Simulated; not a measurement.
Ag2F:
```
CELL_PARAMETERS angstrom
      2.99662     0.00000     0.00000
     -1.49831     2.59515     0.00000
      0.00000     0.00000     5.72040
ATOMIC_POSITIONS crystal
  Ag 0.33333 0.66667 0.69320
  Ag 0.66667 0.33333 0.30680
  F  0.00000 0.00000 0.00000
```

Relaxed with r²SCAN. Special points in fractions of this cell's reciprocal vectors: Γ (0.000, 0.000, 0.000); M (0.500, 0.000, 0.000); K (0.333, 0.333, 0.000); A (0.000, 0.000, 0.500); L (0.500, 0.000, 0.500); H (0.333, 0.333, 0.500).

**Question.** List the band energies nearest the Fermi level at these points for DFT-r²SCAN with PAW potentials.

**Answer.** In eV from the Fermi level; about four levels below and three above (degenerate sets whole), none deeper than 8.9 eV; … stands for higher levels left out; points with the same levels are listed once.

```json
[
 {"k": "Γ", "below": "-3.52 -3.52 -2.32 -2.32", "above": "3.65 4.02 …"},
 {"k": "M", "below": "-2.89 -2.84 -2.70 -2.25", "above": "1.79 2.94 6.89"},
 {"k": "K", "below": "-3.38 -2.56 -2.56 -1.83", "above": "4.74 4.74 5.16"},
 {"k": "A", "below": "-3.09 -3.09 -2.90 -2.90", "above": "0.36 8.61 …"},
 {"k": "L", "below": "-2.87 -2.82 -2.30 -2.09", "above": "2.31 2.90 6.15"},
 {"k": "H", "below": "-3.05 -2.91 -2.91 -2.56", "above": "4.40 4.40 5.89"}
]
```

Space group P-3m1 (anti-CdI2 type). The first step of the workflow began from a Materials Project structure, measured or hypothetical; the Crystallography Open Database files this formula in space group No. 164, but the cells were not matched. Whether it is the stable phase at ambient conditions was not checked. Symmetry was held in the r²SCAN relaxation; whether a distortion lowers the energy is not shown. The run is not spin-polarised. With an odd number of electrons in the cell and no spin polarisation, the count alone makes it a metal. Spin–orbit coupling is left out wherever it is not named.

Potentials: the later of the program's two PAW sets.
